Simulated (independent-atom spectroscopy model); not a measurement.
**Electron backscattering and penetration of K₂S₂O₇**

Material: K₂S₂O₇, density 2.618 g/cm³ (from a DFT-relaxed cell). Simulated by single-scattering Monte Carlo in a thick homogeneous target (6000 tracks per energy, so values carry statistical noise): Dirac partial-wave elastic cross sections of free atoms and continuous slowing down by the Joy-Luo formula, without straggling or secondary electrons. Tracks are followed down to 3 % of the beam energy or 100 eV, whichever is larger.

Input settings:

```yaml
task: "sem"
elements: ["K", "S", "O"]
counts: [2, 2, 7]
density: 2.618   # g/cm^3
beam_energy: [7, 20, 50]   # keV
tilt: 30   # deg
```

Beam tilt 30° from the normal.

```tsv
beam (keV)	backscatter coefficient	mean exit energy / beam energy	depth holding 99 % of tracks (nm)	median deposition depth (nm)	radius holding 90 % of exits (nm)
7	0.20	0.64	530	180	330
20	0.19	0.63	3200	1100	2100
50	0.19	0.62	16000	5500	11000
```

Run: 2.2 s of CPU time on 1 thread of Intel(R) Xeon(R) Processor @ 2.60GHz (shared host), peak memory 0.87 GiB.
